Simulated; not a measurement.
**Ca4PbN4, one structure, two calculations**

Cell: a computed structure from the Materials Project (it need not be an observed phase).

Space group P-1 (No. 2); a = 6.1955, b = 6.2224, c = 9.3371 Å, α = 71.66°, β = 85.00°, γ = 68.73°.

| site | Wyckoff | site symmetry | x | y | z |
| --- | --- | --- | --- | --- | --- |
| Ca1 | 2i | 1 | 0.2714 | 0.1748 | 0.2029 |
| Ca3 | 2i | 1 | 0.2513 | 0.7527 | 0.9974 |
| Ca5 | 2i | 1 | 0.2608 | 0.9439 | 0.5773 |
| Ca7 | 2i | 1 | 0.7459 | 0.4710 | 0.5885 |
| Pb | 2i | 1 | 0.2766 | 0.3914 | 0.7691 |
| N11 | 2i | 1 | 0.0010 | 0.7028 | 0.6058 |
| N13 | 2i | 1 | 0.1501 | 0.1740 | 0.9637 |
| N15 | 2i | 1 | 0.4986 | 0.5963 | 0.8019 |
| N17 | 2i | 1 | 0.4961 | 0.8031 | 0.3884 |

One atom of each set is listed.

First run. All values are calculated (DFT, PBE, plane waves and PAW, scalar-relativistic, 420 eV cutoff, Γ-centred 5×5×3 k-points, Fermi–Dirac smearing 0.02 eV), not measured.

| site | V_zz (10²¹ V/m²) | η |
| --- | --- | --- |
| Ca1 | -3.52 | 0.10 |
| Ca3 | -5.03 | 0.86 |
| Ca5 | 4.03 | 0.04 |
| Ca7 | 4.21 | 0.09 |
| Pb | -17.42 | 0.09 |
| N11 | 6.03 | 0.24 |
| N13 | 7.65 | 0.09 |
| N15 | 5.61 | 0.32 |
| N17 | 5.69 | 0.37 |

Second run. The same atoms and settings, except that the functional is r2SCAN and the cutoff is 500 eV.

Problem. Given the first result, estimate the second.

Solution. 

```json
{"site": "Ca1", "V_zz": "-3.60", "η": "0.10", "change of V_zz": "-0.08"}
{"site": "Ca3", "V_zz": "-5.16", "η": "0.86", "change of V_zz": "-0.13"}
{"site": "Ca5", "V_zz": "4.14", "η": "0.06", "change of V_zz": "+0.11"}
{"site": "Ca7", "V_zz": "4.35", "η": "0.10", "change of V_zz": "+0.14"}
{"site": "Pb", "V_zz": "-17.39", "η": "0.09", "change of V_zz": "+0.03"}
{"site": "N11", "V_zz": "6.36", "η": "0.24", "change of V_zz": "+0.33"}
{"site": "N13", "V_zz": "7.99", "η": "0.10", "change of V_zz": "+0.34"}
{"site": "N15", "V_zz": "5.93", "η": "0.33", "change of V_zz": "+0.32"}
{"site": "N17", "V_zz": "6.00", "η": "0.37", "change of V_zz": "+0.31"}
```

The largest change of V_zz is on N13, from 7.65 to 7.99. In per cent, |V_zz| changes by +2 to +3 on Ca, 0 on Pb, +4 to +6 on N (all sites that start above 0.5).

Spin–orbit coupling is left out, which by the program's warning shifts gradients at and beside heavy atoms such as Pb by some per cent, and by up to a factor of two.

Of two timed runs behind this (inputs of 18 atoms), the shorter took 1.7 min of wall time and the longer 3.7 min, on one thread of Arm Neoverse V2. Launch command: `dft run input.yaml --threads 1 --pin off --max-ram 2560MiB --backend cpu --events-out ev --progress --plain --runs-dir out`. The hosts were shared, so the times are rough. The program was a development build.
